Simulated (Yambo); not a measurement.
Yambo run on Cs2NaAlH6 (space group Fm-3m, No. 225). The wavefunctions are PBEsol (Quantum ESPRESSO, PseudoDojo norm-conserving, 88 Ry, no spin-orbit coupling) ones on a 2×2×2 mesh (18 occupied bands); a = b = c = 6.0994 Å, α = β = γ = 60.00°.

Yambo input:

```
rim_cut
gw0
dyson
el_el_corr
HF_and_locXC
cohsex
em1s
RandQpts= 1000000
RandGvec= 1 Ry
EXXRLvcs= 88 Ry
VXCRLvcs= 352 Ry
Chimod= "HARTREE"
% BndsRnXs
 2 | 285 |
%
NGsBlkXs= 8 Ry
% LongDrXs
 1.0 | 1.0 | 1.0 |
%
ExtendOut
% QPkrange
 1 | 1 | 18 | 19 |
 3 | 3 | 18 | 18 |
%
```

k points by index: 1 = Γ, 3 = X.

Table of the .qp output:

```
#    K-point    Band    Eo [eV]    E [eV]    E-Eo [eV]    Vxc [eV]    Vnlxc [eV]    Sc|Eo [eV]    Re(Z)    Im(Z)
#
    1    18    -0.446466    -3.797138    -3.350671    -10.35659    -13.59123    -0.116027    1.000000    0.000000
    1    19    1.950834    1.438746    -0.512088    -7.820707    -3.887126    -4.445669    1.000000    0.000000
    3    18    0.000000    -3.483558    -3.483558    -10.83181    -14.19511    -0.120254    1.000000    0.000000
```
(The two width columns are left out.) Convergence of these settings isn't established.

Geometry of the Materials Project entry, not relaxed at this level.

The structure is a Materials Project entry; no match was found in the copy of COD used, and its stability was not checked.
